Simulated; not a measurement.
TiC:
```
TiC
1.0
    3.58245     0.00000     0.00000
   -1.79123     3.10249     0.00000
    0.00000     0.00000     4.24864
Ti C
2 2
Direct
  0.33333   0.66667   0.25000
  0.66667   0.33333   0.75000
  0.33333   0.66667   0.75000
  0.66667   0.33333   0.25000
```

Relaxed with PBEsol. Special points in fractions of this cell's reciprocal vectors: Γ (0.000, 0.000, 0.000); M (0.500, 0.000, 0.000); K (0.333, 0.333, 0.000); A (0.000, 0.000, 0.500); L (0.500, 0.000, 0.500); H (0.333, 0.333, 0.500).

Task: List the band energies nearest the Fermi level at these points for plane-wave PAW PBEsol.

Result: In eV from the Fermi level; about four levels below and three above (degenerate sets whole), none deeper than 8.9 eV; points with the same levels are listed once.

| k | below | above |
|---|---|---|
| Γ | -2.60 -2.60 -2.53 -2.53 -2.40 | 0.78 0.78 1.89 |
| M | -1.80 -1.61 -1.48 -0.07 | 0.02 1.40 2.67 |
| K | -1.81 -1.81 -1.68 -1.68 -0.88 | 0.32 0.64 2.26 |
| A | -3.00 -3.00 -3.00 -3.00 -2.94 -2.94 | 2.81 2.81 2.81 2.81 |
| L | -2.27 -2.27 -1.73 -1.73 | 1.96 1.96 2.37 2.37 |
| H | -2.59 -2.59 -1.67 -1.67 | 0.97 0.97 3.47 3.47 |

Space group P6_3/mmc. The start of the workflow was typed in or built on a structure type; neither database checked (COD, Materials Project) lists it. It is not the phase usual at ambient conditions (space group No. 225). The cell was relaxed with PBEsol under the symmetry of its start; its stability against distortions is not shown here. The run is not spin-polarised. The volume moved by -18 % from the start of the relaxation.

Potentials: the earlier of the program's two PAW sets. The files were generated under PBE; for other functionals the program regenerates the frozen cores, and for LDA and PBEsol the local potential too.
